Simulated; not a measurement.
# Pt as a free-standing sheet: computed properties

Pt:
```
Pt
1.0
    2.58157     0.00000     0.00000
   -1.29079     2.23571     0.00000
    0.00000     0.00000    26.00000
Pt
1
Direct
  0.00000   0.00000   0.50000
```
The layer is periodic in x and y and isolated along z.

Method: the unnamed program at the r²SCAN+D4 level (PAW). Lattice and atoms are relaxed at this level; other levels are named.

**Structure**

* **In-plane lattice**: a = 2.582 Å
* **Distance between the outermost nuclei**: 0.00 Å

**Electronic structure**

* **Electronic character**: metallic
* **Work function**: 6.61 eV
* **Gap with spin–orbit coupling**: none

Space group P6/mmm (flat triangular-type). The layer was typed in or built on a layer type; whether it exists free-standing was not checked. It is flat by the symmetry kept. Symmetry was held in the r²SCAN+D4 relaxation; its stability against distortions is not shown here. The workflow began spin-polarised and lost its moments. The cell computed holds one atom, so no antiferromagnetic order was within reach. The pairwise dispersion correction was not fitted to metals. Scalar-relativistic: spin–orbit coupling is off unless named, which matters more the heavier the elements.

Potentials: the later of the program's two PAW sets.
